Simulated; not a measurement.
## Competing defect configurations in diamond Ge, charge −1

Calculated with an electronic-structure code (density functional theory, PAW, plane waves); no spin–orbit coupling unless a column names it. Supercell Ge64F, charge −1, a = 11.351 Å, b = 11.351 Å, c = 11.351 Å, α = 90.00°, β = 90.00°, γ = 90.00°, the single k point (¼, ¼, ¼) without its symmetry partners. All starts hold the same atoms, so total energies compare directly. Each was relaxed with PBEsol in a fixed cell; other functionals are single points on PBEsol atoms.

Starts (places in fractions of the cell):
- start 1: F started at a second open point at (0.812, 0.562, 0.562)
- start 2: F started in the widest void at (0.375, 0.375, 0.375)
- start 3: F started midway between two neighbours at (0.562, 0.562, 0.562)

Q: Which start is likely to end lowest, and by about how much?

A: PBEsol: start 1, start 2 (one structure), by 1.15 eV over the next; r²SCAN: start 1, start 2 (one structure), by 1.43 eV over the next.

```tsv
start	PBEsol energy above the lowest (eV)	r²SCAN energy above the lowest (eV)	moment (μB; PBEsol, r²SCAN)	nearest atoms at the end (Å)
start 1	0.00	0.00	0 (no spin)	Ge 2.25, Ge 2.47, Ge 2.48, Ge 2.48
start 2	0.00	0.00	0 (no spin)	Ge 2.25, Ge 2.47, Ge 2.47, Ge 2.48
start 3	1.15	1.43	0 (no spin)	Ge 1.94, Ge 1.94, Ge 3.21, Ge 3.22
```

The functionals agree on the lowest. By r²SCAN the Boltzmann weight of the second against the lowest is about 7e-08 at 1000 K, before site counts and vibrations. In start 1 an atom moved over 1.2 Å, so the end is another structure than the start's name says. PBEsol nearly closes this host's gap, so charges may not sit on the defect.

Nearest atoms count from the first placed atom, else from the first vacant site. Each end is a point of small forces, not tested as a minimum, and a lower structure may exist that no start reached.

Wall time of the runs with 65 atoms in the input: r2SCAN single point (3 runs), 8.7 to 12 s each; PBEsol relaxation (3 runs), 9.7 to 19 s each. They ran on one NVIDIA H100 GPU, with 4 threads of AMD EPYC 7R13. Launch command: `dft run in.yaml --threads 4 --pin off --max-ram 42750MiB --runs-dir r --events-out ev --progress --plain --backend cuda --devices 0, --max-vram 37GiB`. This isn't a like-for-like benchmark. The machines were shared, so the times are rough. The program was a development build.
